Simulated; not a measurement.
A plane-wave DFT run (scalar-relativistic PAW potentials unless the input names others): input and command.

```yaml
crystal:
  lattice:
    - [-2.86822651, 0.0, 3.59865836]
    - [-2.86822651, 0.0, -3.59865836]
    - [0.0, -5.7715732, 0.0]
  atoms:
    - { symbol: Ti, position: [0.525375, 0.474625, 0.5] }
    - { symbol: Ti, position: [0.025375, 0.974625, 0.5] }
    - { symbol: Ti, position: [0.525375, 0.974625, 0.5] }
    - { symbol: Ti, position: [0.025375, 0.474625, 0.5] }
    - { symbol: Ti, position: [0.525375, 0.974625, 0.0] }
    - { symbol: Ti, position: [0.025375, 0.474625, 0.0] }
    - { symbol: Ti, position: [0.525375, 0.474625, 0.0] }
    - { symbol: Ti, position: [0.025375, 0.974625, 0.0] }
    - { symbol: Pb, position: [0.275375, 0.724625, 0.25] }
    - { symbol: Pb, position: [0.775375, 0.224625, 0.25] }
    - { symbol: Pb, position: [0.275375, 0.724625, 0.75] }
    - { symbol: Pb, position: [0.775375, 0.224625, 0.75] }
    - { symbol: Pb, position: [0.275375, 0.224625, 0.75] }
    - { symbol: Pb, position: [0.775375, 0.724625, 0.75] }
    - { symbol: Pb, position: [0.275375, 0.224625, 0.25] }
    - { symbol: Pb, position: [0.775375, 0.724625, 0.25] }
basis:
  ecutwfc: 420
kpoints:
  mp_grid: { grid: [6, 6, 6] }
hamiltonian:
  xc: pbe
scf:
  occupations: { method: gaussian, width: 0.1 }
  max_iter: 60
output:
  forces: true
  eigenvalues: true
  stress: true
```

```bash
dft run input.yaml --threads 2 --pin off --max-ram 5120MiB --backend cpu --events-out ev --progress --plain --runs-dir out
```

Abridged log:
```
Basis set: ecut = 420 eV, 2347 PW (Γ), exchange–correlation on 64×64×80 points (8 copies of the dense FFT grid, shifted against one another)
Bands: 125, of which v1, the nominal top of the filled ones, is band 104 counted from 1 (103 counted from 0)
Symmetry: 64 space group operations
k-points: 52 of 216
SCF iter   1: F=—  HF=-114995.438157 eV  |F-HF|=—  |Δ(HF+E_count)|=         —  Δρ=1.15e-1  dr2=1.05e1  ethr=1.77e-3  ⟨swp⟩=25.5  Hψ=74168  notcnv=0  defer=23
SCF iter   2: F=—  HF=-114992.589455 eV  |F-HF|=—  |Δ(HF+E_count)|=    2.85e0  Δρ=6.89e-2  dr2=3.62e0  ethr=1.77e-3  ⟨swp⟩=7.4  Hψ=17831  notcnv=0  defer=606
SCF iter   3: F=—  HF=-114991.348240 eV  |F-HF|=—  |Δ(HF+E_count)|=    1.24e0  Δρ=1.08e-2  dr2=1.16e-1  ethr=1.74e-3  ⟨swp⟩=6.9  Hψ=16676  notcnv=0  defer=601
SCF iter   4: F=—  HF=-114991.336393 eV  |F-HF|=—  |Δ(HF+E_count)|=   1.18e-2  Δρ=2.98e-3  dr2=4.55e-3  ethr=5.55e-5  ⟨swp⟩=7.1  Hψ=24957  notcnv=0  defer=624
SCF iter   5: F=—  HF=-114991.340082 eV  |F-HF|=—  |Δ(HF+E_count)|=   3.69e-3  Δρ=7.13e-4  dr2=5.87e-4  ethr=2.19e-6  ⟨swp⟩=7.4  Hψ=23362  notcnv=0  defer=622
SCF iter   6: F=—  HF=-114991.339939 eV  |F-HF|=—  |Δ(HF+E_count)|=   1.43e-4  Δρ=1.48e-4  dr2=3.56e-5  ethr=2.82e-7  ⟨swp⟩=7.6  Hψ=21213  notcnv=1  defer=622
SCF iter   7: F=—  HF=-114991.339865 eV  |F-HF|=—  |Δ(HF+E_count)|=   7.43e-5  Δρ=2.44e-5  dr2=3.22e-7  ethr=1.71e-8  ⟨swp⟩=10.4  Hψ=27406  notcnv=10  defer=623
SCF iter   8: F=-114991.339872 eV  HF=-114991.339872 eV  |F-HF|=2.89e-8  |Δ(HF+E_count)|=   6.73e-6  Δρ=7.45e-6  dr2=4.04e-8  ethr=1.00e-12  ⟨swp⟩=27.5  Hψ=197100  notcnv=1
SCF 1 converged in 8 iterations: F = -114991.339872 eV  dr2 = 4.04e-8
SCF converged after 8 iterations
Free energy (F): -114991.339872 eV
Harris-Foulkes:  -114991.339872 eV  (|F-HF|=2.89e-8)
Internal energy: -114991.299368 eV  (E = F + TS)
E sigma→0 (E₀):  -114991.319620 eV
Entropy (-TS):   -0.040504 eV (-2.531 meV/atom)
Fermi energy:    43.573561 eV
--- Forces (eV/Å), atoms counted from 1 ---
  atom   1  Ti     0.00000000     0.00000000     0.00000000
  atom   2  Ti     0.00000000     0.00000000     0.00000000
  atom   3  Ti     0.00000000     0.00000000     0.00000000
  atom   4  Ti     0.00000000     0.00000000     0.00000000
  atom   5  Ti     0.00000000     0.00000000     0.00000000
  atom   6  Ti     0.00000000     0.00000000     0.00000000
  atom   7  Ti     0.00000000     0.00000000     0.00000000
  atom   8  Ti     0.00000000     0.00000000     0.00000000
  atom   9  Pb     0.00000000     0.00000000     0.00000000
  atom  10  Pb     0.00000000     0.00000000     0.00000000
  atom  11  Pb     0.00000000     0.00000000     0.00000000
  atom  12  Pb     0.00000000     0.00000000     0.00000000
  atom  13  Pb     0.00000000     0.00000000     0.00000000
  atom  14  Pb     0.00000000     0.00000000     0.00000000
  atom  15  Pb     0.00000000     0.00000000     0.00000000
  atom  16  Pb     0.00000000     0.00000000     0.00000000
--- Stress (GPa, compression-positive) ---
     1060.908220       0.000000       0.000000
        0.000000     922.522370       0.000000
        0.000000       0.000000     776.117617
  P = ⅓ Tr σ = 919.8494 GPa (9198.494 kbar)
```

Problem. The run was meant for a cell not far from equilibrium. What should be changed?

Solution. The fault is a lattice far too small (lattice vectors times 0.700). Setting it back cures it. The run converged all the same, with an energy at zero smearing 16.0 eV/atom above the reference's, pressure 919.85 GPa, largest force 0.000 eV/Å, no gap on the mesh, so convergence alone doesn't show that an input is right. A reference run of the cell with lattice vectors -4.0975 0.0000 5.1409; -4.0975 0.0000 -5.1409; 0.0000 -8.2451 0.0000 Å and the atoms in their places converged, and the end of its own relaxation has pressure 0.00 GPa, largest force 0.000 eV/Å, no gap on the mesh.

It took 120 s on 2 threads of Intel(R) Xeon(R) Processor @ 2.50GHz (Skylake/Cascade Lake) (shared host), peak memory 0.97 GiB.